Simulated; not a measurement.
A generated cell, not matched to a known phase here, of LiF$_{2}$: P4₂/mnm (No. 136), tP6, rutile type; a = 4.5636 Å, b = 4.5636 Å, c = 2.9396 Å, α = 90.00°, β = 90.00°, γ = 90.00°; Li 2a (0.000, 0.000, 0.000); F 4f (0.294, 0.294, 0.000). Level of theory: PBEsol (plane waves to 420 eV, PAW, scalar-relativistic). Element references, the lowest calculated here: Li (Fm-3m, not the ambient form), F (R-3m, a generated molecular cell); gases are represented by their molecular solids.

Task: What is the computed formation energy of this P4₂/mnm form of LiF2 from the elements (PBEsol)?

Result: -1.70 eV/atom.

Task: How does this cell stand against the other phases calculated?

Result: It lies 0.27 eV/atom above their hull: LiF2 → LiF + F (LiF Fm-3m, F R-3m) releases that much. A lower structure of this composition may exist.

Hull of the energies calculated here, no anion corrections, zero temperature, no zero-point energy; an uncalculated phase could lie lower. Values are rounded to 0.01 eV/atom. Not shown to be the ambient phase of their composition (a lower form may be missing, and a cell relaxed within its start's symmetry can be a saddle point): LiF2 (P4₂/mnm). Spin states reached: ferromagnetic, non-magnetic; non-magnetic ones ran without spin or lost their moments; spin orders were not searched systematically.
